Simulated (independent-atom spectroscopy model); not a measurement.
**X-ray reflectivity of CoSi₂ / Pt / Nb / Si**

Calculated: specular X-ray reflectivity by Parratt recursion with Névot-Croce roughness and Henke factors; no beam divergence or background; θ is the grazing angle of incidence, not 2θ. Photon energy 8047.8 eV; layers from the top.

```
layer  density (g/cm³)  thickness (nm)  roughness of its top (nm)
CoSi₂             4.84            5.34                       0.84
   Pt            21.36             1.6                       0.17
   Nb             8.33            17.4                       0.53
   Si             2.33       substrate                       0.31
```

```
θ (°)  log₁₀ R
 0.09    -0.02
 0.13    -0.03
 0.17    -0.04
 0.21    -0.05
 0.25    -0.06
 0.29    -0.08
 0.33    -0.11
 0.37    -0.17
 0.41    -0.37
 0.45    -0.91
 0.49    -0.80
 0.53    -1.08
 0.57    -1.71
 0.61    -1.83
 0.65    -1.49
 0.69    -1.41
 0.73    -1.54
 0.77    -1.82
 0.81    -1.83
 0.85    -1.63
 0.89    -1.58
 0.93    -1.71
 0.97    -1.98
 1.01    -2.12
 1.05    -2.02
 1.09    -1.97
 1.13    -2.07
 1.17    -2.32
 1.21    -2.60
 1.25    -2.60
 1.29    -2.45
 1.33    -2.41
 1.37    -2.51
 1.41    -2.73
 1.45    -2.93
 1.49    -2.85
 1.53    -2.71
 1.57    -2.69
 1.61    -2.84
 1.65    -3.09
```

The reflectivity stays below one half from 0.41° on. Away from its ends the grid shows 6 minima deeper than 0.02 in log₁₀ R, and log₁₀ R is -3.1 at 1.65°.
